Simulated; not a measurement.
**Notes on a calculation: AcSb in the rocksalt structure**

The computed numbers are results of PBE, scalar-relativistic (no spin polarisation) in a plane-wave PAW code at 600 eV, 10×10×10 k-mesh, Gaussian smearing of 0.05 eV. The datasets are the program's generated set soft_2.

The cell came from substitution into a structure type; whether the compound takes it is for experiment to say.

The first cell:

```cif
data_structure
_symmetry_space_group_name_H-M 'P 1'
_symmetry_Int_Tables_number 1
_cell_length_a 4.9191
_cell_length_b 4.9191
_cell_length_c 4.9191
_cell_angle_alpha 60.000
_cell_angle_beta 60.000
_cell_angle_gamma 60.000
_cell_volume 84.17
loop_
_atom_site_label
_atom_site_type_symbol
_atom_site_fract_x
_atom_site_fract_y
_atom_site_fract_z
_atom_site_occupancy
Ac1 Ac 0.50000 0.50000 0.50000 1
Sb1 Sb 0.00000 0.00000 0.00000 1
```

The first steps of the search for zero pressure:

```tsv
run	level	k-mesh	kind	V (Å³/atom)	P (GPa)	gap on the mesh (eV)
1	PBE	10×10×10	fixed cell	42.08	-3.0	metal
```

(1) At which volume does PBE reach zero pressure?

Answer:

(1) 39.18 Å³/atom, about 6.9 % under the start.

The steps that followed:

```tsv
run	level	k-mesh	kind	V (Å³/atom)	P (GPa)	E − E(final) (meV/atom)	gap on the mesh (eV)
2	PBE	10×10×10	fixed cell	41.24	-2.3	15.3	metal
3	PBE	10×10×10	fixed cell	39.18	0.0	0.0	metal
```

Cell and atoms are those of this level's equilibrium.

The final structure (symmetry read at 0.01 Å). It takes space group Fm-3m (No. 225, cubic). Conventional cell: a = 6.793 Å, b = 6.793 Å, c = 6.793 Å, α = 90.00°, β = 90.00°, γ = 90.00°. Ac (site symmetry m-3m) is surrounded by 6 Sb at 3.40 Å. Sb (site symmetry m-3m) has 6 Ac at 3.40 Å as nearest neighbours. (Neighbours are counted to 15 % beyond the shortest distance.)

- At the final geometry the gap, band path included, is zero (metallic).
- The equation of state gives B0 = 48 GPa and B0′ = 4.0.
- Against the elements' standard states, run alike and uncorrected, the formation energy is -1.23 eV/atom.
- The runs in the table took roughly 1.2 core-minutes.

**Why it comes out so.**

Formal charges Ac³⁺, Sb³⁻ balance and leave closed shells on every ion, yet the run finds no gap: the anions' valence bands overlap the cations' empty bands by 0.2 eV on the mesh. Semilocal functionals make gaps too small, by up to about 1 eV in such compounds, so the real crystal may have a narrow gap or be a semimetal.

Bader charges against formal ones: Ac +1.66 (+3), Sb −1.66 (−3). The cations give up 55 % of the formal charge; Bader charges stay under formal ones because the anions' density reaches into the cations' basins, the more so the higher the formal charge and the softer the anion.

Scalar-relativistic only: spin–orbit splittings of the heavy atoms' levels are missing.
